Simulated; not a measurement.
SiO$_{2}$, in the lowest of the structures calculated here: P4₁2₁2 (No. 92), tP12; a = 5.085 Å, b = 5.085 Å, c = 7.100 Å, α = 90.00°, β = 90.00°, γ = 90.00°; Si 4a (0.294, 0.294, 0.000); O 8b (0.241, 0.093, 0.174). Calculation: PBE (plane waves to 420 eV, PAW, scalar-relativistic). Element references, the lowest calculated here: Si (Fd-3m), O (C2/m, ferromagnetic, forced by one molecule a cell; α-O2 is antiferromagnetic); gases are represented by their molecular solids.

Total energies (eV/atom, σ → 0; comparable only within this code, potentials and settings):

```
phase          E (eV/atom)
-------------  -----------
SiO2 (P4₁2₁2)     -591.365
Si (Fd-3m)        -635.810
O (C2/m)          -564.981
```

**Question.** What is the formation energy of this P4₁2₁2 form of SiO2 from the elements?

**Answer.** E_f = -591.365 − [1 × (-635.810) + 2 × (-564.981)] / 3 = -2.77 eV/atom (-8.3 eV per formula unit).

Static energies, no anion corrections, no zero-point energy. Values are rounded to 0.01 eV/atom. The compounds carry no spin polarisation.
